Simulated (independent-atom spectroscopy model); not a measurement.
## X-ray reflectivity of In₂O₃ / Si / Al₂O₃

Calculated: specular X-ray reflectivity by Parratt recursion with Névot-Croce roughness and Henke factors; no beam divergence or background; θ is the grazing angle of incidence, not 2θ. Photon energy 8047.8 eV; layers from the top.

| layer | density (g/cm³) | thickness (nm) | roughness of its top (nm) |
| --- | --- | --- | --- |
| In₂O₃ | 7.1 | 2.86 | 0.62 |
| Si | 2.3 | 52.6 | 0.45 |
| Al₂O₃ | 3.95 | substrate | 0.15 |

(θ (°), log₁₀ R): (0.070, -0.02), (0.090, -0.02), (0.110, -0.03), (0.130, -0.03), (0.150, -0.04), (0.170, -0.05), (0.190, -0.06), (0.210, -0.09), (0.230, -0.58), (0.250, -0.26), (0.270, -0.17), (0.290, -0.99), (0.310, -0.62), (0.330, -0.71), (0.350, -1.34), (0.370, -0.94), (0.390, -0.95), (0.410, -1.37), (0.430, -1.27), (0.450, -1.13), (0.470, -1.36), (0.490, -1.59), (0.510, -1.37), (0.530, -1.39), (0.550, -1.68), (0.570, -1.71), (0.590, -1.55), (0.610, -1.66), (0.630, -1.93), (0.650, -1.85), (0.670, -1.75), (0.690, -1.90), (0.710, -2.14), (0.730, -2.02), (0.750, -1.95), (0.770, -2.14), (0.790, -2.34), (0.810, -2.20), (0.830, -2.16), (0.850, -2.38), (0.870, -2.55), (0.890, -2.39), (0.910, -2.37), (0.930, -2.62), (0.950, -2.78), (0.970, -2.60), (0.990, -2.60), (1.010, -2.87), (1.030, -3.03), (1.050, -2.83), (1.070, -2.83), (1.090, -3.13), (1.110, -3.31), (1.130, -3.07), (1.150, -3.08), (1.170, -3.43), (1.190, -3.64), (1.210, -3.34), (1.230, -3.34), (1.250, -3.75)

The reflectivity stays below one half from 0.29° on. Away from its ends the grid shows 14 minima deeper than 0.02 in log₁₀ R, and log₁₀ R is -3.8 at 1.25°. Above the critical angle this step would barely resolve the fastest fringes.
